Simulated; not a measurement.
Input:

LaOF:
```
CELL_PARAMETERS angstrom
      4.09486     0.00000     0.00000
      0.00000     4.09486     0.00000
      0.00000     0.00000     5.86327
ATOMIC_POSITIONS crystal
  La 0.50000 0.00000 0.71418
  La 0.00000 0.50000 0.28582
  O  0.00000 0.00000 0.50000
  O  0.50000 0.50000 0.50000
  F  0.50000 0.50000 0.00000
  F  0.00000 0.00000 0.00000
```

This is the PBE-relaxed structure.

**Question.** All from PBE (plane waves, PAW), unless another level is named. Give the smallest direct gap on the standard path.

**Answer.** 4.67 eV.

**Question.** Next, the band gap?

**Answer.** 4.58 eV (indirect).

**Question.** What about the electron effective mass?

**Answer.** 2.2, 4.6, 6.3 mₑ (principal values).

**Question.** Predict the weight of the valence-edge state by species (Voronoi cells).

**Answer.** O 87 %, La 10 %, F 3 %.

Space group P4/nmm. The workflow started from a Materials Project entry (that database holds measured and hypothetical structures alike); the Crystallography Open Database copy checked does not list it. COD files the formula under space group No. 166, so this cell is another polymorph or a model. Whether it is the stable phase at ambient conditions was not checked. The PBE relaxation kept the symmetry of its start; its stability against distortions is not shown here. Scalar-relativistic: spin–orbit coupling is off unless named, which matters more the heavier the elements.

Potentials: the later of the program's two PAW sets.
